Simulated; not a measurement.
This cell was written in a non-standard basis with a shifted origin.

```
ZnSe
1.0
    5.31613     0.00000     0.00000
    2.65806     2.65806     5.31613
    2.65806     0.00000     2.65806
Se Zn
1 1
Direct
  0.50767   0.26000   0.93995
  0.00767   0.26000   0.93995
```

### Question
Find the space group, the conventional cell and the occupied Wyckoff positions.

### Answer
Cubic, point group m-3m, Pearson symbol cF8, rock salt structure; the primitive cell holds 2 atoms. Sites, in one of the equivalent choices of origin:

Space group Fm-3m (No. 225); a = b = c = 5.316 Å, α = β = γ = 90.00°

```
atom  site  symmetry       x       y       z
----  ----  --------  ------  ------  ------
Se      4a      m-3m  0.0000  0.0000  0.0000
Zn      4b      m-3m  0.5000  0.5000  0.5000
```

Relaxed structure: r2SCAN, not spin-polarised, no dispersion term. This is a model phase: the elements were set into a structure type, and it need not exist. Analysis: spglib and pymatgen, 0.01 Å.
